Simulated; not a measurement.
## Settings compared: CaSc

The input file (plane waves):

```yaml
crystal:
  lattice:
    - [0.0, 2.786235, 2.786235]
    - [2.786235, 0.0, 2.786235]
    - [2.786235, 2.786235, 0.0]
  atoms:
    - { symbol: Ca, position: [0.0, 0.0, 0.0] }
    - { symbol: Sc, position: [0.5, 0.5, 0.5] }
  symmetry: { tolerance: 0.0003 }
kpoints:
  mp_grid: { grid: [6, 6, 6], shift: [0, 0, 0] }
magnetization:
  spin_polarized: false
scf:
  occupations: { method: methfessel_paxton, width: 0.0201 }
hamiltonian:
  pseudopotentials: { kind: paw }
  xc: r2scan
basis:
  ecutwfc: 500
output:
  forces: true
  stress: true
  eigenvalues: true
```

The command:

```bash
dft run input.yaml --threads 1 --pin off --max-ram 2560MiB --backend cpu --events-out ev --progress --plain --runs-dir out
```

Origin of the cell: a known structure type with other elements, at an estimated volume, so it need not be a known compound.

Output of this run (shortened):

```
Pseudopotentials: kind: paw
Pseudopotential: Ca, paw, valence charge 10, recommended cutoff 500 eV (meta_gga), Ca.paw
Pseudopotential: Sc, paw, valence charge 11, recommended cutoff 500 eV (meta_gga), Sc.paw
Functional definition: r2SCAN
  exchange = r2scan_x(k0 = k0, k1 = k1, a1 = a1)
  correlation = r2scan_c
Crystal: 2 atoms, lattice volume = 43.260 Å³
Basis set: ecut = 500 eV, 1067 PW (Γ), exchange–correlation on 120×120×120 points (64 copies of the dense FFT grid, shifted against one another)
Bands: 15, of which v1, the nominal top of the filled ones, is band 11 counted from 1 (10 counted from 0)
Symmetry: 48 space group operations
Space group: Fm-3m (ITA 225), of the structure as read, at distance tolerance 1.1e-3 Å
[… 7 lines left out …]
Initial density: superposition of atomic densities (neutral atoms: chi_scale 0, normalization atom), corrected by the library's trained network
Functional: x = r2scan, c = r2scan; τ floored in thin density (d = 2e-4 eV/Å³)
SCF iter   1: F=—  HF=-3959.511660 eV  Δρ=7.82e-3  dr2=2.00e-2  dr2_τ=2.09e-2
SCF iter   2: F=—  HF=-3959.630393 eV  S|Δr|=    0.00e0  Δρ=4.20e-3  dr2=4.81e-3  dr2_τ=7.38e-4  defer=7
SCF iter   3: F=—  HF=-3959.630403 eV  S|Δr|=    0.00e0  Δρ=2.16e-3  dr2=1.66e-3  dr2_τ=1.90e-4  defer=7
SCF iter   4: F=—  HF=-3959.630460 eV  S|Δr|=    0.00e0  Δρ=1.06e-3  dr2=2.48e-4  dr2_τ=4.08e-5  defer=7
SCF iter   5: F=—  HF=-3959.630538 eV  S|Δr|=    0.00e0  Δρ=2.32e-4  dr2=8.06e-6  dr2_τ=1.67e-6  defer=7
SCF iter   6: F=—  HF=-3959.630543 eV  S|Δr|=    0.00e0  Δρ=4.04e-5  dr2=2.85e-7  dr2_τ=4.70e-8  defer=7
SCF iter   7: F=-3959.630543 eV  HF=-3959.630543 eV  S|Δr|=    0.00e0  Δρ=5.49e-6  dr2=7.09e-9  dr2_τ=5.67e-10
SCF 1 converged in 7 iterations: F = -3959.630543 eV  dr2 = 7.09e-9
SCF converged after 7 iterations
Stability not checked: this state was not tested for a lower state beside it, because cold or Methfessel-Paxton smearing, or corrected tetrahedra, fill the levels in a way that the test cannot read (fill_not_monotonic; […]
Free energy (F): -3959.630543 eV
Harris-Foulkes:  -3959.630543 eV  (|F-HF|=2.37e-9)
Internal energy: -3959.630332 eV  (E = F + TS)
E sigma→0 (E₀):  -3959.630491 eV
Entropy (-TS):   -0.000211 eV (-0.106 meV/atom)
Fermi energy:    11.468780 eV
--- Per-component energies (eV) ---
  E_band       = -275.282410
  E_kinetic    = 549.157831
  E_local      = -1470.567627  (includes V_loc(G=0)·N_el)
  E_nonlocal   = 150.488116
  E_hartree    = 499.656670
  E_xc         = -238.988408
  E_vxc        = -338.511721  (∫ρ·V_xc dr)
  E_paw        = -1830.004186  (= ΣΔE_a)
  E_vpaw       = -186.173959  (= ΣTr[D̂ρ^β])
  E_aug_tail   = 0.000001  (compensation charges beyond the density's cutoff)
  E_vtau       = 21.013115  (kinetic-family band-sum trace: ∫τ·v_τ [+ j·A + Jᵃ·Aᵃ] dr)
  E_ewald      = -1618.913572
  E_core_change = -0.459157  (= ΣΔE_core)
  E_smearing   = -0.000211  (= −TS)
  Σ components = -3959.630543   (vs F -3959.630543, Δ=0.00e0)
--- Forces (eV/Å), atoms counted from 1 ---
  atom   1  Ca    -0.000000     0.000000     0.000000
  atom   2  Sc     0.000000    -0.000000    -0.000000
  max |Σ_I F_I| component: 0.0 eV/Å
--- Stress (GPa, compression-positive) ---
       15.361708      -0.000000      -0.000000
       -0.000000      15.361708       0.000000
        0.000000       0.000000      15.361708
  P = ⅓ Tr σ = 15.3617 GPa (153.617 kbar)
```

The same input was run again with these changes:

1. `kpoints.mp_grid.grid` [6, 6, 6] → [9, 9, 9]; `basis.ecutrho_ratio` default → 12; `scf.eigensolver.kind` default → davidson; `basis.precision` default → f64
2. `scf.mixing.algorithm` default → anderson; `scf.mixing.beta` default → 0.7; `scf.mixing.ndim` default → 4; `basis.ecutwfc` 500 → "300 eV"
3. `scf.n_extra_bands` default → 32; `hamiltonian.hubbard` default → { sites: [{ species: Sc, l: d, u_eff: 1.0 }], double_counting: fll }; `accuracy` default → low
4. `magnetization` { spin_polarized: false } → { spin_polarized: true, spin_orbit: true }; `hamiltonian.pseudopotentials` { kind: paw } → { kind: nc }; `scf.max_iter` default → 80; typed moments: none

```json
{"run": "base", "end": "converged", "SCF iterations": "7", "P (GPa)": "15.36", "max force component (eV/Å)": "0.000", "moment (μB)": "–", "ΔE(σ→0) (meV/atom)": "0"}
{"run": "1", "end": "converged", "SCF iterations": "7", "P (GPa)": "16.17", "max force component (eV/Å)": "0.000", "moment (μB)": "–", "ΔE(σ→0) (meV/atom)": "-3.66"}
{"run": "2", "end": "converged", "SCF iterations": "7", "P (GPa)": "15.35", "max force component (eV/Å)": "0.000", "moment (μB)": "–", "ΔE(σ→0) (meV/atom)": "29.20"}
{"run": "3", "end": "converged", "SCF iterations": "10", "P (GPa)": "16.68", "max force component (eV/Å)": "0.000", "moment (μB)": "–", "ΔE(σ→0) (meV/atom)": "–"}
{"run": "4", "end": "input refused", "SCF iterations": "0", "P (GPa)": "–", "max force component (eV/Å)": "–", "moment (μB)": "–", "ΔE(σ→0) (meV/atom)": "–"}
```

Energies are compared only where functional, datasets, charge and starting cell are the same.

Not properties of the system: run 2 (too coarse or loose: `basis.ecutwfc` = "300 eV"), run 3 (too coarse or loose: `accuracy` = low).

Caveats of the base run: no moments, though an odd count or open d shells may carry them; the k mesh is coarse if the cell is a metal.

Run 2: the cutoff lies below the datasets' advice.

Time of the base run: 1.8 s on 1 thread of Intel(R) Xeon(R) Platinum 8559C (Emerald Rapids), with other jobs on the host, peak memory 0.54 GiB, from the program's own first density.
